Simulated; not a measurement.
The computed numbers are results of PBE, scalar-relativistic (no spin polarisation) in a plane-wave PAW code at 600 eV, Γ-centred 8×8×8 mesh, 0.05 eV Gaussian smearing; PAW files: the program's generated set soft_2.

A crystal of composition XPb2, relaxed at this level of theory, gives this pattern between 10° and 80°.

Cu Kα1 powder pattern (kinematic, no thermal factors).
2θ (°) (relative intensity): 19.92 (8), 27.87 (100), 33.75 (68), 39.50 (8), 40.48 (14), 44.32 (30), 53.69 (38), 56.84 (29), 60.37 (13), 64.24 (2), 66.09 (9), 70.98 (8), 72.97 (1), 74.57 (1), 75.22 (14), 76.30 (6), 77.89 (12)

Task: Which lattice and cell does the pattern come from?

Result: Hexagonal, space group P6/mmm (No. 191), a = 5.307 Å, b = 5.307 Å, c = 4.453 Å, α = 90.00°, β = 90.00°, γ = 120.00°. The line positions fix the lattice at most, not the space group, and lines under 1 % of the strongest aren't listed; this is the group of the computed cell.

The calculation on XPb2, where X is one element, gave:

- Band gap: zero (metallic)
- Density of states at the Fermi level: 0.67 states/(eV·atom)
- Bader charges: X 1.40; Pb -0.70 e
- f electrons (orthogonalised atomic orbitals): X 0.34
- Formation energy from the elements (0 K, uncorrected): -0.35 eV/atom
- Bulk modulus (Birch–Murnaghan): 39 GPa
- Pressure derivative B0′: 4.1

Sites: X on 1a, Pb on 2d.

Task: Which element is X?
A. Ac
B. Th
C. Pa
D. Ra

Result: A. X is Ac, so the compound is AcPb2.

The start was a prototype's sites filled with these elements, not a measured cell.

No spin–orbit coupling, a notable omission for heavy elements.

Wall time of the runs with 3 atoms in the input, where recorded: PBE fixed-volume relaxation (7 runs), 23 to 30 s each; PBE single point, 58 s. They ran on 2 threads (processor not recorded). This isn't a like-for-like benchmark. The program was a development build.
